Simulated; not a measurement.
A starting guess for AgBr:

```xyz
2
Lattice="0.0000 2.8861 2.8861 2.8861 0.0000 2.8861 2.8861 2.8861 0.0000" Properties=species:S:1:pos:R:3 pbc="T T T"
Ag     2.8861     2.8861     2.8861
Br     0.0000     0.0000     0.0000
```

**Question.** What pressure does DFT-PBEsol with PAW potentials find here?

**Answer.** -2.3 GPa.

**Question.** Cell and atoms are relaxed under the start's symmetry. What changes?

**Answer.** The volume shrinks by 5.0 % and the energy changes by -9 meV/atom; space group Fm-3m. Structure at the end of this first relaxation, on a coarse k-mesh:
```xyz
2
Lattice="0.0000 2.8372 2.8372 2.8372 0.0000 2.8372 2.8372 2.8372 0.0000" Properties=species:S:1:pos:R:3 pbc="T T T"
Ag     2.8372     2.8372     2.8372
Br     0.0000     0.0000     0.0000
```

Symmetry was held in the PBEsol relaxation. The run is not spin-polarised.

Potentials: the later of the program's two PAW sets.
